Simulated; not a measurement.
## A Hf vacancy in monoclinic HfO2, 95 atoms, charge 0

The calculation used DFT, PBEsol, PAW, plane waves.

Command (of this form; memory limits and the device number are left out):

```sh
dft run in.yaml --threads 11 --pin off --runs-dir r --events-out ev --progress --plain --backend cuda
```

The input less its lattice and atoms (starting moments on atoms near the defect: 2 μB in all):

```yaml
crystal:
  symmetry: { detect: false }
kpoints:
  mp_grid: { grid: [1, 1, 1], shift: [0.25, 0.25, 0.25] }
hamiltonian:
  xc: pbesol
magnetization:
  spin_polarized: true
scf:
  occupations: { method: fermi_dirac, width: 0.01 }
relax:
  f_tol: 0.03
  max_steps: 80
  escape_saddle: false
  adjacent_minimum: "off"
output:
  forces: true
  eigenvalues: true
  populations: true
```

Start:

```xyz
95
Lattice="10.1920 0.0000 -0.0281 0.0000 10.3531 0.0000 -1.7307 0.0000 10.3983" Properties=species:S:1:pos:R:3 pbc="T T T"
Hf    1.2508    0.2248    1.0865
Hf    0.3513    0.2379    6.2847
Hf    1.2814    5.3816    1.0414
Hf    0.3520    5.3872    6.2848
Hf    6.3274    0.2667    1.0890
Hf    5.4598    0.2310    6.2399
Hf    6.3291    5.3917    1.0832
Hf    3.4328    2.7920    1.5248
Hf    2.5963    2.7946    6.7211
Hf    3.4469    7.9819    1.4971
Hf    2.5843    7.9426    6.7391
Hf    8.5184    2.8217    1.5035
Hf    7.6717    2.7903    6.7054
Hf    8.5446    8.0031    1.4768
Hf    7.6547    7.9961    6.6733
Hf    3.0225    4.9597    4.1031
Hf    2.1299    4.9305    9.3158
Hf    3.0168   10.1619    4.0939
Hf    2.1335   10.1367    9.3015
Hf    8.0960    4.9648    4.0869
Hf    7.2202    4.9486    9.3055
Hf    8.1032   10.1074    4.0670
Hf    7.2123   10.1171    9.2944
Hf    0.7891    2.3472    3.6682
Hf   -0.0674    2.3907    8.8938
Hf    0.7909    7.5215    3.6849
Hf   -0.0903    7.5418    8.8909
Hf    5.9068    2.3583    3.6448
Hf    5.0492    2.3569    8.8614
Hf    5.8462    7.5486    3.6659
Hf    5.0562    7.5194    8.8390
O     0.0727    1.7697    1.7644
O    -0.8104    1.7354    6.9962
O     0.0644    6.9161    1.7417
O    -0.8153    6.9240    6.9750
O     5.1737    1.7641    1.7644
O     4.3246    1.8150    6.9642
O     5.1493    6.9123    1.7556
O     4.3112    6.9505    7.0053
O     4.5881    4.2845    0.8071
O     3.7416    4.3301    6.0102
O     4.6423    9.5253    0.8369
O     3.7058    9.4968    6.0337
O     9.6844    4.3679    0.7777
O     8.8362    4.3419    6.0179
O     9.6475    9.5259    0.8247
O     8.8344    9.4846    6.0001
O     4.1521    3.4223    3.3913
O     3.3180    3.4454    8.6319
O     4.1559    8.6159    3.4026
O     3.3053    8.6084    8.6074
O     9.2591    3.4350    3.4445
O     8.3804    3.4324    8.5963
O     9.2653    8.6033    3.3909
O     8.3780    8.6309    8.6310
O    -0.3418    0.8647    4.3623
O    -1.2136    0.8556    9.5660
O    -0.3567    5.9763    4.3476
O    -1.2486    6.0066    9.5702
O     4.7363    0.8294    4.3448
O     3.8623    0.8513    9.5194
O     4.6856    6.0351    4.3913
O     3.8425    6.0014    9.5490
O     1.8903    3.9094    2.4766
O     1.0091    3.9418    7.6785
O     1.8848    9.0869    2.4939
O     0.9772    9.0668    7.6867
O     6.9427    3.9376    2.4724
O     6.1024    3.9073    7.6417
O     6.9591    9.1056    2.4908
O     6.1350    9.1037    7.6881
O     2.7842    1.3309    0.0830
O     1.9201    1.3211    5.2841
O     2.7825    6.4939    0.1139
O     1.8944    6.5154    5.2924
O     7.9209    1.3292    0.1031
O     7.0127    1.3413    5.2882
O     7.8910    6.5441    0.1006
O     7.0507    6.4965    5.2677
O     2.3419    1.2724    2.6884
O     1.5045    1.2750    7.9085
O     2.3881    6.4127    2.7342
O     1.5050    6.4384    7.8915
O     7.5000    1.2507    2.6861
O     6.6127    1.2874    7.8926
O     7.4864    6.4342    2.6649
O     6.6252    6.4382    7.8679
O     1.4477    3.8288    5.0713
O     0.5631    3.8353   10.3093
O     1.4074    9.0375    5.0913
O     0.5551    9.0412   10.2895
O     6.5361    3.8047    5.1220
O     5.6680    3.8604   10.2727
O     6.5086    9.0347    5.0414
O     5.6665    9.0412   10.2686
```

Steps:

```csv
step,energy less the first (eV),largest force component (eV/Å)
start,0.000,1.675
1,-1.377,1.041
2,-1.716,0.562
3,-1.803,0.583
4,-1.858,0.117
5,-1.868,0.079
6,-1.889,0.067
7,-1.894,0.127
8,-1.902,0.061
9,-1.908,0.040
10,-1.909,0.029
```

End:

```xyz
95
Lattice="10.1920 0.0000 -0.0281 0.0000 10.3531 0.0000 -1.7307 0.0000 10.3983" Properties=species:S:1:pos:R:3 pbc="T T T"
Hf    1.2346    0.2206    1.0822
Hf    0.3263    0.2142    6.2895
Hf    1.2293    5.3877    1.0598
Hf    0.3842    5.4007    6.2763
Hf    6.3371    0.2265    1.0608
Hf    5.4929    0.2278    6.2940
Hf    6.3414    5.3752    1.0770
Hf    3.4422    2.7965    1.5093
Hf    2.5549    2.7493    6.7577
Hf    3.3964    7.9972    1.5234
Hf    2.5025    7.9803    6.6999
Hf    8.5224    2.8263    1.5181
Hf    7.6041    2.8645    6.6913
Hf    8.5165    7.9693    1.4887
Hf    7.5845    7.8938    6.6855
Hf    3.0431    4.9667    4.0413
Hf    2.1387    4.9516    9.3066
Hf    3.0002   10.1277    4.1142
Hf    2.1494   10.1174    9.3165
Hf    8.0059    4.9728    4.1472
Hf    7.1803    4.9716    9.2559
Hf    8.0813   10.1262    4.1174
Hf    7.2220   10.1263    9.2911
Hf    0.7961    2.3662    3.6759
Hf   -0.0659    2.3752    8.8776
Hf    0.7841    7.5347    3.6826
Hf   -0.0713    7.5475    8.8801
Hf    5.9105    2.3546    3.6979
Hf    5.0639    2.4017    8.8760
Hf    5.9583    7.5710    3.6993
Hf    5.0521    7.5375    8.8359
O     0.0562    1.7259    1.8013
O    -0.8280    1.7257    6.9949
O     0.0559    6.9045    1.7723
O    -0.7966    6.9066    6.9832
O     5.1671    1.7329    1.7464
O     4.3133    1.7737    6.9531
O     5.1342    6.9161    1.7760
O     4.4041    7.2195    6.7921
O     4.5828    4.3489    0.8337
O     3.4752    4.4116    6.0006
O     4.6125    9.4789    0.8283
O     3.7210    9.5085    6.0666
O     9.7071    4.3027    0.7710
O     8.8846    4.3080    5.9944
O     9.7028    9.4948    0.7994
O     8.8283    9.4552    5.9944
O     4.1448    3.3732    3.4267
O     3.2840    3.3997    8.6503
O     4.1534    8.6079    3.4403
O     3.2670    8.5751    8.6240
O     9.3026    3.4791    3.3911
O     8.4803    3.5230    8.5727
O     9.2643    8.6198    3.3910
O     8.4310    8.6537    8.5950
O    -0.3890    0.8624    4.3892
O    -1.2592    0.8858    9.5987
O    -0.3650    6.0184    4.3832
O    -1.2306    6.0340    9.5773
O     4.7145    0.8409    4.3899
O     3.8807    0.8081    9.5513
O     4.8187    5.9353    3.9610
O     3.8663    6.0209    9.5367
O     1.8711    3.9261    2.4922
O     1.0023    3.9202    7.6998
O     1.8521    9.1025    2.4970
O     0.9779    9.1095    7.6998
O     6.9556    3.9193    2.4832
O     6.1600    3.8242    7.8089
O     6.9576    9.0966    2.4845
O     6.0940    9.1172    7.6950
O     2.8000    1.3270    0.1052
O     1.9152    1.3268    5.3108
O     2.8028    6.5184    0.0929
O     1.9423    6.5256    5.2644
O     7.9036    1.3476    0.0967
O     7.0337    1.2848    5.3110
O     7.8774    6.4972    0.1013
O     7.1631    6.6119    5.1514
O     2.3610    1.2407    2.7033
O     1.4911    1.2374    7.9101
O     2.3473    6.4358    2.6763
O     1.5185    6.4310    7.8847
O     7.4670    1.2480    2.6983
O     6.6072    1.2322    7.8914
O     7.4636    6.4266    2.6339
O     6.6889    6.5390    8.0061
O     1.4735    3.8554    5.1026
O     0.5762    3.8364   10.2967
O     1.4234    9.0233    5.0935
O     0.5624    9.0196   10.3070
O     6.6333    3.7226    5.0335
O     5.6382    3.8520   10.3280
O     6.4900    9.0531    5.1029
O     5.6681    8.9998   10.2740
```

Self-consistency was reached.

Time: 55 s of wall time on one NVIDIA H100 with 11 processor threads, on a host shared with other runs; peak host memory 1.7 GiB.

Problem. How much energy did the relaxation gain, and which atom moved most?

Solution. 1.91 eV in 10 steps, from a start with small random displacements; atom 62 (O) moved 0.46 Å, the median atom 0.05 Å (drift of the whole cell removed).

The moment started at 2 μB and ended at 4.0 μB; no other spin state is shown. The one k point has no symmetry partners, which can distort the end along one axis.
